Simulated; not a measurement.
A plane-wave DFT run (scalar-relativistic PAW potentials unless the input names others): input and command.

```yaml
crystal:
  lattice:
    - [1.3694487987, 2.3719548977, 0.0]
    - [0.0, 0.0, 4.4407737601]
    - [4.1041633026, -2.3695397875, 0.0]
  atoms:
    - { symbol: Rh, position: [0.5, 0.75, 0.1628511498] }
    - { symbol: Rh, position: [1.0, 0.75, 0.6701664245] }
    - { symbol: Rh, position: [0.5, 0.25, 0.8329367653] }
    - { symbol: Pd, position: [0.0, 0.25, 0.3340456604], spin: 0.41 }
basis:
  ecutwfc: 420
kpoints:
  mp_grid: { grid: [16, 10, 10] }
hamiltonian:
  xc: pbe
scf:
  occupations: { method: gaussian, width: 0.1 }
  max_iter: 3
output:
  forces: true
  eigenvalues: true
  stress: true
magnetization:
  spin_polarized: true
```

```bash
dft run input.yaml --threads 1 --pin off --max-ram 2560MiB --backend cpu --events-out ev --progress --plain --runs-dir out
```

Abridged log:
```
Basis set: ecut = 420 eV, 1137 PW (Γ), exchange–correlation on 40×60×64 points (8 copies of the dense FFT grid, shifted against one another)
Bands: 42, of which v1, the nominal top of the filled ones, is band 35 counted from 1 (34 counted from 0)
Symmetry: 4 space group operations
k-points: 324 of 1600 (time reversal used)
SCF iter   1: F=—  HF=-26187.276814 eV  |F-HF|=—  |Δ(HF+E_count)|=         —  Δρ=1.40e-1 (↑1.40e-1 ↓1.28e-1) dr2=8.13e1  dr2_m=2.41e-2  M=0.303 μB ∫|m|=0.321 μB  β_m=0.30  ethr=3.10e-3  ⟨swp⟩=4.4  Hψ=222551  notcnv=0
spin=Collinear: Kerker preconditioning applied to the charge; magnetization (m = ρ↑ − ρ↓) channel mixes plain (no charge-response kernel on spin).
SCF iter   2: F=—  HF=-26182.581667 eV  |F-HF|=—  |Δ(HF+E_count)|=    4.70e0  Δρ=6.56e-2 (↑5.56e-2 ↓6.56e-2) dr2=9.13e0  dr2_m=5.74e-2  M=0.151 μB ∫|m|=0.157 μB  β_m=0.30  ethr=3.10e-3  ⟨swp⟩=5.2  Hψ=205053  notcnv=0
SCF iter   3: F=—  HF=-26181.569464 eV  |F-HF|=—  |Δ(HF+E_count)|=    1.01e0  Δρ=3.34e-2 (↑2.98e-2 ↓3.34e-2) dr2=2.06e0  dr2_m=2.32e-2  M=0.195 μB ∫|m|=0.202 μB  β_m=0.30  ethr=3.10e-3  ⟨swp⟩=6.1  Hψ=176430  notcnv=0
```

Q: Find the fault.

A: The fault is too few SCF iterations (scf.max_iter: not typed → 3, the first being the value of the sound run). Setting it back cures it. The log, from which this was withheld above, says: «Error: did not converge after 3 iterations: dr2 = 2.06e0 (threshold 1.00e-7), under the density mixer `msr1`, which `scf.mixing.algorithm: auto` chose by the deck's other keys (type `scf.mixing.algorithm: msr1` to keep it); raise `scf.max_iter`, which need not help a stalled SCF, or adjust the mixing (`scf.mixing`) or, under a smearing, its width (`scf.occupations.width` …» The run stopped without converging. A reference run on usual settings, whose relaxation ended at this geometry, converged, and the end of its own relaxation has pressure -0.01 GPa, largest force 0.002 eV/Å, no gap on the mesh.

The run took 64 s on 1 thread of Intel(R) Xeon(R) 6975P-C (Granite Rapids) (shared host), peak memory 1.1 GiB.